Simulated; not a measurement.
SiGeC$_{2}$ (P-4m2), relaxed and computed with several functionals (plane waves, PAW).

```
functional       a (Å)       c (Å)  V (Å³/atom)    gap (eV)  ΔH_f (eV/atom)  B₀ by P(V) fit (GPa)
----------  ----------  ----------  -----------  ----------  --------------  --------------------
PBEsol      (withheld)  (withheld)   (withheld)  (withheld)      (withheld)            (withheld)
PBE              3.178       4.487        11.33        1.50            0.13                   192
r²SCAN           3.156       4.456        11.10        1.80            0.04                   209
```

Question: What belongs in the gaps?

Answer: 
- PBEsol, a (Å): 3.156
- PBEsol, c (Å): 4.453
- PBEsol, V (Å³/atom): 11.09
- PBEsol, gap (eV): 1.38
- PBEsol, ΔH_f (eV/atom): 0.06
- PBEsol, B₀ by P(V) fit (GPa): 204

Typed or built starts, not in the databases checked: SiGeC2, P-4m2 (Si on 1a, C on 2g, Ge on 1c). All cells were relaxed under the symmetry of their starts (and spin orders); stability against distortions was not tested throughout. Spin–orbit coupling is left out wherever it is not named.

Potentials: the earlier of the program's two PAW sets. The files were generated under PBE; for other functionals the program regenerates the frozen cores, and for LDA and PBEsol the local potential too.

The program is a plane-wave DFT code.

Formation energies count from the lowest solids of the elements computed at the same level, not from gases.
